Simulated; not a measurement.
**CsMgF3 in 5 trial structures**

CsMgF3 was placed in 5 structures, borrowed from other compounds or built from prototypes, and relaxed with PBEsol and then r2SCAN+rVV10 in a plane-wave code, symmetry kept. Energies are static, from a final single point; gaps are the least over its mesh and special points. The cells were built from prototypes, so some may not be known phases; spin polarisation is off.

```csv
start,ends in,volume (Å³/atom),"energy, r2SCAN+rVV10 (meV/atom)","gap, r2SCAN+rVV10 (eV)",shaken (PBEsol)
NaNbO3 type (No. 148),R-3m,16.80,48,6.95,not tested
NaFeF3 type (No. 63),Cmcm,15.58,83,7.26,not tested
cubic perovskite,Pm-3m,14.51,0,8.04,returns (20 atoms)
SrTiO3 type (No. 140),Pm-3m,14.51,0,8.04,not tested
NaNbO3 type (No. 161),Pm-3m,14.51,0,8.04,not tested
```
Energies count from the lowest cell; the last column tells what a randomly displaced small cell does when relaxed without symmetry, which tests only the distortions that fit it.

Of the symmetric cells the lowest is the one started from cubic perovskite, which ends in Pm-3m (No. 221), 48 meV an atom below the next (NaNbO3 type (No. 148)). Other structures, not tried here, could lie lower.

The start from NaNbO3 type (No. 161), SrTiO3 type (No. 140) relaxes into the same structure as cubic perovskite.

The cells in order of energy (the first three):
- cubic perovskite: Pm-3m, 14.51 Å³ an atom. Around Cs lie 12 F at 2.95 Å; around Mg lie 6 F at 2.09 Å; around F lie 2 Mg at 2.09 Å and 4 Cs at 2.95 Å.
- NaNbO3 type (No. 148): R-3m, 16.80 Å³ an atom. Cs is surrounded by 9 F at 2.99–3.14 Å; Mg is surrounded by 6 F at 2.01–2.03 Å; F is surrounded by 2 Mg at 2.01–2.03 Å and 3 Cs at 2.99–3.14 Å.
- NaFeF3 type (No. 63): Cmcm, 15.58 Å³ an atom. Around Cs lie 8 F at 2.84–3.05 Å; around Mg lie 6 F at 1.99–2.08 Å; around F lie 2 Mg at 1.99 Å and 2 Cs at 3.05 Å; around F lie 2 Mg at 2.08 Å and 3 Cs at 2.84–2.98 Å.

The lowest symmetric cell:
```xyz
5
Lattice="4.1711 0.0000 0.0000 0.0000 4.1711 0.0000 0.0000 0.0000 4.1711" Properties=species:S:1:pos:R:3 pbc="T T T"
Cs    0.0000    0.0000    0.0000
Mg    2.0855    2.0855    2.0855
F     2.0855    2.0855    0.0000
F     2.0855    0.0000    2.0855
F     0.0000    2.0855    2.0855
```

Spin-orbit coupling is left out.

Wall time of the runs: r2SCAN+rVV10 single point (5 runs, 5 to 10 atoms), 6.3 to 77 s each on 2 to 4 threads; PBEsol relaxation (6 runs, 5 to 20 atoms), 9.8 s to 1.9 min each on 2 to 4 threads, plus one NVIDIA H100 GPU for one of the runs; r2SCAN+rVV10 relaxation (5 runs, 5 to 10 atoms), 13 s to 3.4 min each on 2 to 4 threads. They ran on 2 to 4 threads of various AMD EPYC, Arm Neoverse and Intel Xeon processors, plus one NVIDIA H100 GPU for one of the runs. Launch command of the longest: `dft run input.yaml --threads 4 --pin off --max-ram 4608MiB --backend cpu --events-out ev --progress --plain --runs-dir out`. This isn't a like-for-like benchmark. The hosts were shared with other jobs. The program was a development build.
